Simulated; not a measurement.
# TeAs: how the energy converges with the cutoff

TeAs, Fm-3m, a = 5.935 Å. The structure is a Materials Project entry; whether it is the stable form wasn't checked. The program: r2SCAN, PAW, cutoff varied, Γ-centred 12×12×12 mesh on 2 atoms, Gaussian smearing 0.10 eV; no spin polarisation. Single points at one geometry, the cutoff alone changed; ΔE is the energy at zero smearing over the run at 850 eV. The runs up to 460 eV lie under the cutoff recommended for these PAW datasets.

```tsv
cutoff (eV)	ΔE (meV/atom)
150	39089.63
200	6517.64
250	?
300	69.27
350	5.79
380	3.20
460	1.44
500	0.94
520	0.80
600	0.50
700	0.36
```

Q: Assume ΔE falls exponentially with the cutoff, fit y = ln ΔE against x, the cutoff in eV, to the other rows, and predict the missing value.

A: y = 10.574, 8.782, 4.238, 1.756, 1.163, 0.365, -0.062, -0.223, -0.693, -1.022. Means x = 416.0, y = 2.4878; Σ(Δx)² = 270840, ΣΔxΔy = -5789; the slope is their ratio. y = 11.38 − 0.02137 x, a factor of ten per 108 eV. At 250 eV this gives ΔE = 418.84 meV/atom. The run gave 839.20, a ratio of 0.50. Between neighbouring rows the decay runs from a factor of ten per 46 eV to one per 701 eV, so one exponential is only a rough guide. The fast fall gives way to a slow tail, so a fit to low cutoffs promises convergence too early.

Run times: 12 of the runs behind this (r2SCAN single point; inputs of 2 atoms) took 6.5 to 44 s of wall time each (median 15 s), on one thread of Intel Xeon at 2.5 GHz (Skylake/Cascade Lake). Launch command: `dft run input.yaml --threads 1 --pin off --max-ram 2560MiB --backend cpu --events-out ev --progress --plain --runs-dir out`. The hosts were shared, and the program was a development build.
